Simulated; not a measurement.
One crystal and one scan (scan of one atom of the cell) at two levels, PBEsol-D3(BJ) (plane waves to 420 eV, PAW, scalar-relativistic) and PBE-D3(BJ) (plane waves to 420 eV, PAW, scalar-relativistic), each from its own relaxed cell and on its own mesh. The cell shown is that of PBEsol-D3(BJ).

Relaxed As (A7 type, space group R-3m):

```
As
1.0
    1.87270     1.08120     3.25149
   -1.87270     1.08120     3.25149
    0.00000    -2.16240     3.25149
As
2
Cartesian
  0.00000   0.00000   2.27026
  0.00000   0.00000   7.48420
```

In each cell atom 2 (As, nearest neighbour As at 2.517 Å; its periodic images, 3.7 Å or more away, move with it) moves by s·(0.707, 0.707, 0.000) (along Cartesian [110]), the rest being held.

E stands for the smeared free energy. As was relaxed with its symmetry unable to fall. With partly filled bands, energies and forces of such displacements shift with the k mesh and the smearing. The scans used 12×12×12 (PBEsol-D3(BJ)) and 9×9×9 k-points (PBE-D3(BJ)), so part of the differences in energy, force and force constant may come from the mesh. Percentages come from the unrounded values. Both scans cover s from -0.250 to 0.250 Å.

Results of PBEsol-D3(BJ):

```
Property                                                                                                                  Result
----------------------------------------------------------------  --------------------------------------------------------------
Lattice constant a (Å)                                                                                                     3.745
Lattice constant c (Å)                                                                                                      9.75
Relaxed volume (Å³/atom)                                                                                                   19.75
Energy at s = 0.250 Å (meV/cell)                                                                                              90
Force along the line at s = -0.250 Å (eV/Å)                                                                                1.151
Force constant k = d²E/ds² at s = 0 (finite differences) (eV/Å²)                                                            3.28
Symmetry of the curve                                                        not even: the negative side lies higher at ±0.250 Å
Shape of the curve                                                a single well with its minimum at or next to zero displacement
```

Question: What does PBE-D3(BJ) give for the same quantities?

Answer: 
```csv
quantity,PBE-D3(BJ),PBEsol-D3(BJ) − PBE-D3(BJ)
Lattice constant a (Å),3.783,-0.038 (-1.0 %)
Lattice constant c (Å),10.11,-0.36 (-3.5 %)
Relaxed volume (Å³/atom),20.89,-1.14 (-5.4 %)
Energy at s = 0.250 Å (meV/cell),104,-14 (-13 %)
Force along the line at s = -0.250 Å (eV/Å),1.210,-0.059 (-4.9 %)
Force constant k = d²E/ds² at s = 0 (finite differences) (eV/Å²),3.81,-0.53 (-14 %)
```

PBEsol-D3(BJ) gives the lower value for: lattice constant a; lattice constant c; relaxed volume; energy at s = 0.250 Å; force along the line at s = -0.250 Å; force constant k = d²E/ds² at s = 0. Both give the same symmetry of the curve: not even: the negative side lies higher at ±0.250 Å.

(A displaced cell: forces are minus the slopes of the energy, force constants its curvatures, and phonons follow from these.)
